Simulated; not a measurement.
W:
```
CELL_PARAMETERS angstrom
      4.94747     0.00000     0.00000
      0.00000     4.94747     0.00000
      0.00000     0.00000    26.00000
ATOMIC_POSITIONS crystal
  W  0.19507 0.69507 0.50000
  W  0.80493 0.30493 0.50000
  W  0.30493 0.19507 0.50000
  W  0.69507 0.80493 0.50000
```
The layer is periodic in x and y and isolated along z.

Relaxed with PBE. Special points in fractions of this cell's reciprocal vectors: M (0.500, 0.500, 0.000); Γ (0.000, 0.000, 0.000); X (0.000, 0.500, 0.000).

### Question
List the band energies nearest the Fermi level at these points for DFT-PBE with PAW potentials.

### Answer
In eV from the Fermi level; about four levels below and three above (degenerate sets whole), none deeper than 8.9 eV; points with the same levels are listed once.

```
k                    below                above
-  -----------------------  -------------------
M  -1.19 -1.19 -0.09 -0.09  0.58 0.58 0.93 0.93
Γ  -2.33 -1.79 -1.25 -1.25       0.48 0.83 0.83
X  -1.28 -1.28 -0.52 -0.52  0.99 0.99 1.48 1.48
```

Space group P4/mbm. The layer was typed in or built on a layer type; whether it exists free-standing was not checked. It is flat by the symmetry kept. Symmetry was held in the PBE relaxation; its stability against distortions is not shown here. No spin polarisation was allowed. Spin–orbit coupling is left out wherever it is not named.

Potentials: the later of the program's two PAW sets.
